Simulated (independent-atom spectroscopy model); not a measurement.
Nb₂Cu₃O₈: electron backscattering and penetration

Material: Nb₂Cu₃O₈, density 5.271 g/cm³ (from a DFT-relaxed cell). Monte Carlo simulation with 6000 electron tracks, free-atom Dirac elastic cross sections and the Joy-Luo stopping power; no straggling, secondaries or channelling.

Input settings:

```yaml
task: "sem"
elements: ["Nb", "Cu", "O"]
counts: [2, 3, 8]
density: 5.271   # g/cm^3
beam_energy: [3, 10, 30]   # keV
tilt: 60   # deg
```

Beam tilt 60° from the normal.

| beam (keV) | backscatter coefficient | mean exit energy / beam energy | depth holding 99 % of tracks (nm) | median deposition depth (nm) | radius holding 90 % of exits (nm) |
| --- | --- | --- | --- | --- | --- |
| 3 | 0.44 | 0.73 | 70 | 17 | 46 |
| 10 | 0.47 | 0.76 | 480 | 130 | 320 |
| 30 | 0.49 | 0.77 | 3000 | 790 | 2000 |

Run: 1.0 s of CPU time on 1 thread of Intel(R) Xeon(R) Processor @ 2.60GHz (shared host), peak memory 0.87 GiB.
